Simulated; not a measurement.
Consider the following.

InP:
```cif
data_In4P4
_chemical_formula_sum 'In4 P4'
_space_group_name_H-M_alt 'P42/mnm'
_space_group_IT_number 136
_space_group_name_Hall '-P 4n 2n'
_cell_length_a 7.20178
_cell_length_b 7.20178
_cell_length_c 4.18676
_cell_angle_alpha 90.000
_cell_angle_beta 90.000
_cell_angle_gamma 90.000
loop_
_atom_site_label
_atom_site_type_symbol
_atom_site_symmetry_multiplicity
_atom_site_Wyckoff_symbol
_atom_site_fract_x
_atom_site_fract_y
_atom_site_fract_z
_atom_site_occupancy
In1 In 4 g 0.17766 0.17766 0.50000 1
P1 P 4 f 0.31832 0.31832 0.00000 1
```

This is the r²SCAN-relaxed structure.

### Question
All from DFT-r²SCAN with PAW potentials, unless another level is named. Estimate the Bader charges.

### Answer
In +0.98, P -0.98 e.

Space group P4_2/mnm. The start of the workflow was typed in or built on a structure type; neither database checked (COD, Materials Project) lists it. It is not the phase usual at ambient conditions (space group No. 216). The cell was relaxed with r²SCAN under the symmetry of its start; whether a distortion lowers the energy is not shown. The volume moved by 22 % from the start of the relaxation.

Potentials: the later of the program's two PAW sets.
